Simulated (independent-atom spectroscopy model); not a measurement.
Model calculation of the refractive index n = 1 − δ + i β from Henke atomic scattering factors, independent atoms; the tables cover 30 eV to 30 keV.

The intended calculation: SrMg₂Ga₂N₄, density 4.75 g/cm³, photon energy 6403.8 eV.

**Question.** This was typed. What does the program do?

```yaml
formula: SrMg2Ga2N4
density: -4.75   # g/cm3
photon_energy: 6403.8   # eV
```

**Answer.** It refuses the input: density must be positive. The density has a minus sign. The sound input gives δ = 2.190e-05 and β = 8.458e-07.
